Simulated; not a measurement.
**AcSb, relaxed from a CuPt-type start to space group Fm-3m (read at 0.02 Å)**

Computed with an electronic-structure code (plane waves, PAW, 600 eV cutoff): PBE, scalar-relativistic, no spin polarisation, Γ-centred 10×10×10 mesh, 0.05 eV Gaussian smearing. The datasets are the program's generated set soft_2.

```
Ac Sb
1.0
     2.39919    1.38517    3.92710
    -2.39919    1.38517    3.92710
     0.00000   -2.77034    3.92710
Ac Sb
1 1
Direct
  0.50000 0.50000 0.50000
  0.00000 0.00000 0.00000
```

The start was a prototype's sites filled with these elements, not a measured cell.

The cell above was scaled in volume, and shape and atoms were relaxed at each volume within its symmetry. Energies are counted from the cell above.

```tsv
V (Å³/atom)	ΔE (meV/atom)	P (GPa)
37.00	19.6	3.1
37.59	10.1	2.1
38.37	2.5	1.0
39.15	0.0	0.0
39.94	2.2	-0.9
40.72	8.8	-1.7
41.89	25.7	-2.8
43.07	50.1	-3.8
```

(1) What do the points give for the equilibrium volume, the bulk modulus and its pressure derivative (third-order Birch–Murnaghan)?

Answer:

(1) V0 = 39.16 Å³/atom, B0 = 48 GPa, B0′ = 4.0.

B0·V0 = 48.2 GPa × 39.16 Å³ = 11.77 eV/atom sets the scale: near the minimum ΔE ≈ ½ B0 V0 x², with x = V/V0 − 1, and a pressure of 0.5 GPa squeezes the volume by about 1 %. At the ends of the curve: x = −5.5 % predicts 17.8 meV/atom and the run gives 19.6; x = +10.0 % predicts 58.7 meV/atom and the run gives 50.1. Compression costs more and expansion less than the parabola says, since the crystal stiffens as it shrinks; B0′ measures that.

Spin–orbit coupling, which matters for such heavy elements, is left out. The run is a metal.

Wall time of the runs with 2 atoms in the input, where recorded: PBE fixed-volume relaxation (7 runs), 26 to 37 s each; PBE single point, 67 s. They ran on 2 threads (processor not recorded). Each time covers all that its run computed. The program was a development build.
